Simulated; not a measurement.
Consider the following.

Fe₂Si:
```cif
data_Fe4Si2
_chemical_formula_sum 'Fe4 Si2'
_space_group_name_H-M_alt 'P 1'
_space_group_IT_number 1
_cell_length_a 2.79425
_cell_length_b 2.79425
_cell_length_c 8.23339
_cell_angle_alpha 90.000
_cell_angle_beta 90.000
_cell_angle_gamma 90.000
loop_
_space_group_symop_operation_xyz
  'x, y, z'
loop_
_atom_site_label
_atom_site_type_symbol
_atom_site_fract_x
_atom_site_fract_y
_atom_site_fract_z
_atom_site_occupancy
Fe1 Fe 0.00000 0.00000 0.82650 1
Fe2 Fe 0.00000 0.00000 0.17350 1
Fe3 Fe 0.00000 0.00000 0.50000 1
Fe4 Fe 0.50000 0.50000 0.00000 1
Si1 Si 0.50000 0.50000 0.33470 1
Si2 Si 0.50000 0.50000 0.66530 1
```
The run is spin-polarised.

This is the r²SCAN-relaxed structure.

Task: All from r²SCAN in a plane-wave PAW code, unless another level is named. Estimate the magnetic order.

Result: ferrimagnetic, the state used below. An antiferromagnetic order with the cell doubled along c ties with it (marginally lower on the coarse meshes), so the calculation does not decide between the two.

Task: What about the Bader charges?

Result: Fe -0.43 to +0.21, Si +0.30 e.

Space group P4/mmm. The first step of the workflow began from a Materials Project structure, measured or hypothetical; the Crystallography Open Database copy checked does not list it. Its standing as an ambient phase is unchecked. Symmetry was held in the r²SCAN relaxation, as lowered by the spin order; its stability against distortions is not shown here. Magnetic state: ferrimagnetic, chosen from 3 collinear starts compared on coarse meshes (ties went to the first, and starts can fall back to one state), not a proven ground state. Other orbital occupations within this spin state were not tried. For itinerant 3d metals, meta-GGAs of the SCAN family and hybrids are commonly reported to give too large moments.

Potentials: the later of the program's two PAW sets.
